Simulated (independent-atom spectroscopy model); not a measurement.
## X-ray reflectivity of TiSi₂ / InSb / Ru / MgO

Model calculation of the specular X-ray reflectivity by Parratt recursion with Névot-Croce roughness and Henke factors; no beam divergence or background; θ is the grazing angle of incidence, not 2θ. Photon energy 10000 eV; layers from the top.

```tsv
layer	density (g/cm³)	thickness (nm)	roughness of its top (nm)
TiSi₂	3.5	2.85	0.92
InSb	5.25	2.45	0.52
Ru	11.61	20.6	0.82
MgO	3.58	substrate	0.92
```

```tsv
θ (°)	log₁₀ R
0.08	-0.01
0.11	-0.02
0.14	-0.02
0.17	-0.03
0.2	-0.04
0.23	-0.05
0.26	-0.06
0.29	-0.09
0.32	-0.13
0.35	-0.21
0.38	-0.56
0.41	-2.06
0.44	-1.28
0.47	-1.56
0.5	-2.71
0.53	-2.40
0.56	-1.90
0.59	-2.01
0.62	-2.68
0.65	-3.28
0.68	-2.48
0.71	-2.42
0.74	-2.78
0.77	-3.89
0.8	-3.54
0.83	-3.12
0.86	-3.20
0.89	-3.64
0.92	-4.66
0.95	-4.77
0.98	-4.20
1.01	-4.03
1.04	-4.03
1.07	-4.27
1.1	-5.02
1.13	-5.15
1.16	-4.41
1.19	-4.25
1.22	-4.41
1.25	-4.87
1.28	-5.16
1.31	-4.80
1.34	-4.68
1.37	-4.83
1.4	-5.23
1.43	-5.60
1.46	-5.40
1.49	-5.30
1.52	-5.43
1.55	-5.81
```

The reflectivity stays below one half from 0.38° on. Away from its ends the grid shows 8 minima deeper than 0.02 in log₁₀ R, and log₁₀ R is -5.8 at 1.55°.
